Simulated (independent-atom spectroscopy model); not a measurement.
# X-ray reflectivity of PbS / SiC

Calculated: specular X-ray reflectivity by Parratt recursion with Névot-Croce roughness and Henke factors; no beam divergence or background; θ is the grazing angle of incidence, not 2θ. Photon energy 10000 eV; layers from the top.

```tsv
layer	density (g/cm³)	thickness (nm)	roughness of its top (nm)
PbS	7.56	47.1	0.3
SiC	3.21	substrate	0.33
```

(θ (°), log₁₀ R): (0.070, -0.02), (0.090, -0.02), (0.110, -0.03), (0.130, -0.03), (0.150, -0.04), (0.170, -0.05), (0.190, -0.06), (0.210, -0.07), (0.230, -0.09), (0.250, -0.11), (0.270, -0.18), (0.290, -0.45), (0.310, -0.72), (0.330, -0.99), (0.350, -1.12), (0.370, -1.43), (0.390, -1.30), (0.410, -1.78), (0.430, -1.66), (0.450, -1.66), (0.470, -2.17), (0.490, -1.93), (0.510, -1.91), (0.530, -2.42), (0.550, -2.24), (0.570, -2.11), (0.590, -2.53), (0.610, -2.61), (0.630, -2.31), (0.650, -2.54), (0.670, -2.98), (0.690, -2.57), (0.710, -2.58), (0.730, -3.08), (0.750, -2.94), (0.770, -2.69), (0.790, -2.97), (0.810, -3.37), (0.830, -2.93), (0.850, -2.93)

The reflectivity stays below one half from 0.29° on. Away from its ends the grid shows 8 minima deeper than 0.02 in log₁₀ R, and log₁₀ R is -2.9 at 0.85°. Above the critical angle this step would barely resolve the fastest fringes.
